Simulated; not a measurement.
YCuO₂:
```
CELL_PARAMETERS angstrom
      1.76636     1.01981     5.66654
     -1.76636     1.01981     5.66654
      0.00000    -2.03962     5.66654
ATOMIC_POSITIONS crystal
  Y  0.50000 0.50000 0.50000
  Cu 0.00000 0.00000 0.00000
  O  0.10638 0.10638 0.10638
  O  0.89362 0.89362 0.89362
```

Relaxed with r²SCAN. Special points in fractions of this cell's reciprocal vectors: Γ (0.000, 0.000, 0.000); T (0.500, 0.500, 0.500); H2 (0.812, 0.188, 0.500); H0 (0.500, -0.188, 0.188); L (0.500, 0.000, 0.000); S0 (0.344, -0.344, 0.000); S2 (0.656, 0.000, 0.344); F (0.500, 0.000, 0.500).

Problem. List the band energies nearest the valence-band maximum at these points for the unnamed program at the r²SCAN with spin–orbit coupling level (PAW).

Solution. In eV from the valence-band maximum; about four levels below and three above (degenerate sets whole), none deeper than 8.9 eV; points with the same levels are listed once.

```json
[
 {"k": "Γ", "below": "-0.83 -0.83 -0.71 -0.71", "above": "3.03 3.03 5.24 5.24 5.24 5.24"},
 {"k": "T", "below": "-0.18 -0.18 -0.08 -0.08", "above": "4.39 4.39 4.57 4.57"},
 {"k": "H2", "below": "-0.34 -0.34 -0.02 -0.02", "above": "3.96 3.96 4.76 4.76"},
 {"k": "L", "below": "-0.25 -0.25 -0.03 -0.03", "above": "2.89 2.89 4.63 4.63"},
 {"k": "S0", "below": "-0.33 -0.33 -0.01 -0.01", "above": "3.89 3.89 4.82 4.82"},
 {"k": "F", "below": "-0.53 -0.53 -0.10 -0.10", "above": "3.76 3.76 4.58 4.58"}
]
```

Space group R-3m. The first step of the workflow began from a Materials Project structure, measured or hypothetical; the Crystallography Open Database copy checked does not list it. Whether it is the stable phase at ambient conditions was not checked. Symmetry was held in the r²SCAN relaxation; whether a distortion lowers the energy is not shown. The run is not spin-polarised. No Hubbard U is applied.

Potentials: the later of the program's two PAW sets.
